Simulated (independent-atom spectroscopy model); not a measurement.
Ion backscattering of Rb₂CuBiCl₆

Material: Rb₂CuBiCl₆, density 3.758 g/cm³ (from a DFT-relaxed cell). Simulated ion backscattering from a thin film (Rutherford cross sections with L'Ecuyer screening, mean atomic weights, no energy loss or resonances); ideal resolution, and atoms about as light as the ion give no peak.

Conditions: 2 MeV ⁷Li ions, scattering angle 160°.

```
energy (keV)  assignment  relative intensity  kinematic factor  cross section (b/sr)
         918          Cl                24.0            0.4592                 0.828
        1301          Cu                12.2            0.6504                  2.53
        1453          Rb                40.0            0.7267                  4.15
        1756          Bi               100.0            0.8778                  20.7
```

Question: How do the shares of the listed intensity compare with the atomic fractions?

Answer: Bi: 56.8 % of the intensity, 10.0 % of the atoms; Rb: 22.7 % of the intensity, 20.0 % of the atoms; Cl: 13.6 % of the intensity, 60.0 % of the atoms; Cu: 6.9 % of the intensity, 10.0 % of the atoms. The Rutherford cross section grows roughly as Z².
